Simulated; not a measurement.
One crystal and one scan (energy against volume) at two levels, r2SCAN (plane waves to 500 eV, PAW, scalar-relativistic) and PBE (plane waves to 420 eV, PAW, scalar-relativistic), each from its own relaxed cell and on its own mesh. The cell shown is that of r2SCAN.

KNbO₃ (cubic perovskite)

```yaml
crystal:
  lattice:
    - [3.99630, 0.00000, 0.00000]
    - [0.00000, 3.99630, 0.00000]
    - [0.00000, 0.00000, 3.99630]
  atoms:
    - { symbol: K, position: [0.00000, 0.00000, 0.00000] }
    - { symbol: Nb, position: [0.50000, 0.50000, 0.50000] }
    - { symbol: O, position: [0.00000, 0.50000, 0.50000] }
    - { symbol: O, position: [0.50000, 0.50000, 0.00000] }
    - { symbol: O, position: [0.50000, 0.00000, 0.50000] }
```

The volume is varied about the relaxed value V₀ at fixed cell shape. Symmetry pins the atoms to their sites.

The energy includes the smearing's −TS. KNbO3 is run without spin polarisation. KNbO3 was relaxed with its symmetry unable to fall. The PAW data are the program's earlier set. This is a high-temperature form of KNbO3. Percentages come from the unrounded values. Both scans cover V/V₀ from 0.940 to 1.060.

Results of r2SCAN:

| Property | Result |
|---|---|
| Lattice constant a (Å) | 3.996 |
| Band gap of the relaxed cell, no spin-orbit coupling (eV) | 1.95 |
| Pressure at the smallest volume (GPa) | 13.9 |
| Energy cost of the largest compression (meV/atom) | 31.3 |
| Energy cost of the largest expansion (meV/atom) | 25.1 |
| Bulk modulus B₀ (third-order Birch-Murnaghan fit) (GPa) | 195.1 |
| Pressure for 5 % compression (fit) (GPa) | 11.2 |

Q: Estimate the PBE values.

A: 
| quantity | PBE | r2SCAN − PBE |
|---|---|---|
| Lattice constant a (Å) | 4.027 | -0.031 (-0.8 %) |
| Band gap of the relaxed cell, no spin-orbit coupling (eV) | 1.53 | +0.42 (+27 %) |
| Pressure at the smallest volume (GPa) | 12.5 | +1.4 (+11 %) |
| Energy cost of the largest compression (meV/atom) | 28.8 | +2.5 (+9 %) |
| Energy cost of the largest expansion (meV/atom) | 23.1 | +2.0 (+9 %) |
| Bulk modulus B₀ (third-order Birch-Murnaghan fit) (GPa) | 175.6 | +19.5 (+11 %) |
| Pressure for 5 % compression (fit) (GPa) | 10.1 | +1.1 (+11 %) |

r2SCAN gives the higher value for: band gap of the relaxed cell, no spin-orbit coupling; pressure at the smallest volume; energy cost of the largest compression; energy cost of the largest expansion; bulk modulus B₀; pressure for 5 % compression. r2SCAN gives the lower value for: lattice constant a.

(A scan under strain: stresses follow from slopes of the energy per volume, elastic moduli from its curvatures.)
